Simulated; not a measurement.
PtW:
```cif
data_PtW
_chemical_formula_sum 'Pt1 W1'
_space_group_name_H-M_alt 'P4/mmm'
_space_group_IT_number 123
_space_group_name_Hall '-P 4 2'
_cell_length_a 2.71382
_cell_length_b 2.71382
_cell_length_c 4.09992
_cell_angle_alpha 90.000
_cell_angle_beta 90.000
_cell_angle_gamma 90.000
loop_
_atom_site_label
_atom_site_type_symbol
_atom_site_symmetry_multiplicity
_atom_site_Wyckoff_symbol
_atom_site_fract_x
_atom_site_fract_y
_atom_site_fract_z
_atom_site_occupancy
Pt1 Pt 1 a 0.00000 0.00000 0.00000 1
W1 W 1 d 0.50000 0.50000 0.50000 1
```

Relaxed with PBEsol.

Q: Which orbitals make up the states near the Fermi level in PBEsol in a plane-wave PAW code?

A: Within 0.5 eV of the Fermi level: W 5d 62 %, Pt 5d 32 %. Projections are on Löwdin-orthogonalised atomic valence shells; empty p or d shells of many metals are not among them.

Q: Tabulate the density of states.

A: States/eV per cell of 2 atoms, in 0.25 eV bins, energy from the Fermi level.

| E (eV) | total | Pt 5d | W 5d | Pt 6s |
|---|---|---|---|---|
| -7.85 | 0.58 | 0.12 | 0.09 | 0.22 |
| -7.60 | 0.93 | 0.31 | 0.20 | 0.25 |
| -7.35 | 1.27 | 0.56 | 0.27 | 0.21 |
| -7.10 | 1.81 | 0.86 | 0.40 | 0.22 |
| -6.85 | 2.47 | 1.37 | 0.55 | 0.21 |
| -6.60 | 2.77 | 1.74 | 0.62 | 0.16 |
| -6.35 | 2.65 | 1.70 | 0.66 | 0.13 |
| -6.10 | 2.41 | 1.59 | 0.60 | 0.11 |
| -5.85 | 2.38 | 1.67 | 0.54 | 0.08 |
| -5.60 | 1.72 | 1.27 | 0.37 | 0.04 |
| -5.35 | 2.41 | 1.80 | 0.49 | 0.04 |
| -5.10 | 2.50 | 1.90 | 0.47 | 0.05 |
| -4.85 | 2.51 | 1.93 | 0.42 | 0.08 |
| -4.60 | 1.96 | 1.48 | 0.32 | 0.09 |
| -4.35 | 2.15 | 1.60 | 0.37 | 0.09 |
| -4.10 | 2.05 | 1.39 | 0.49 | 0.08 |
| -3.85 | 1.79 | 1.21 | 0.43 | 0.06 |
| -3.60 | 2.26 | 1.51 | 0.57 | 0.06 |
| -3.35 | 3.17 | 2.13 | 0.80 | 0.08 |
| -3.10 | 2.85 | 1.65 | 0.94 | 0.06 |
| -2.85 | 2.55 | 1.22 | 1.08 | 0.06 |
| -2.60 | 2.58 | 1.06 | 1.26 | 0.06 |
| -2.35 | 2.16 | 0.83 | 1.07 | 0.05 |
| -2.10 | 2.10 | 0.85 | 1.00 | 0.04 |
| -1.85 | 1.79 | 0.68 | 0.88 | 0.04 |
| -1.60 | 1.69 | 0.52 | 0.93 | 0.03 |
| -1.35 | 1.35 | 0.31 | 0.84 | 0.02 |
| -1.10 | 1.03 | 0.26 | 0.64 | 0.02 |
| -0.85 | 0.81 | 0.20 | 0.52 | 0.01 |
| -0.60 | 0.94 | 0.22 | 0.62 | 0.01 |
| -0.35 | 1.18 | 0.33 | 0.74 | 0.01 |
| -0.10 | 1.38 | 0.57 | 0.73 | 0.01 |
| 0.15 | 1.66 | 0.49 | 1.09 | 0.01 |
| 0.40 | 1.84 | 0.56 | 1.18 | 0.02 |
| 0.65 | 2.06 | 0.64 | 1.28 | 0.04 |
| 0.90 | 1.52 | 0.33 | 1.05 | 0.03 |
| 1.15 | 1.18 | 0.17 | 0.89 | 0.03 |
| 1.40 | 1.32 | 0.18 | 0.99 | 0.06 |
| 1.65 | 1.46 | 0.22 | 1.03 | 0.12 |
| 1.90 | 1.70 | 0.23 | 1.25 | 0.10 |
| 2.15 | 1.83 | 0.26 | 1.38 | 0.08 |
| 2.40 | 2.40 | 0.35 | 1.79 | 0.09 |
| 2.65 | 2.15 | 0.31 | 1.56 | 0.08 |
| 2.90 | 1.79 | 0.26 | 1.26 | 0.07 |
| 3.15 | 1.12 | 0.14 | 0.73 | 0.06 |
| 3.40 | 0.83 | 0.09 | 0.51 | 0.07 |
| 3.65 | 0.76 | 0.07 | 0.44 | 0.07 |
| 3.90 | 0.62 | 0.06 | 0.30 | 0.08 |
| 4.15 | 0.54 | 0.05 | 0.21 | 0.08 |
| 4.40 | 0.53 | 0.04 | 0.18 | 0.09 |
| 4.65 | 0.53 | 0.03 | 0.16 | 0.11 |

The start of the workflow was typed in or built on a structure type; neither database checked (COD, Materials Project) lists it. Its standing as an ambient phase is unchecked. Symmetry was held in the PBEsol relaxation; of distortions, only those at the zone centre were tested. The run is not spin-polarised. Spin–orbit coupling is left out wherever it is not named.

Potentials: the earlier of the program's two PAW sets. The files were generated under PBE; for other functionals the program regenerates the frozen cores, and for LDA and PBEsol the local potential too.
